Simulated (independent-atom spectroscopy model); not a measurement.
Model calculation of the refractive index n = 1 − δ + i β from Henke atomic scattering factors, independent atoms; the tables cover 30 eV to 30 keV.

The intended calculation: MgMn₂P₂H₂O₁₀, density 3.247 g/cm³, photon energy 676.8 eV.

Problem. This was typed. What does the program do?

```yaml
formula: MgMn2P2H2O10
density: 3.247   # g/cm3
photon_energy: 5   # eV
```

Solution. It refuses the input: photon energy outside the tables. The typed 5 eV is below 30 eV. The sound input gives δ = 1.093e-03 and β = 5.711e-04.
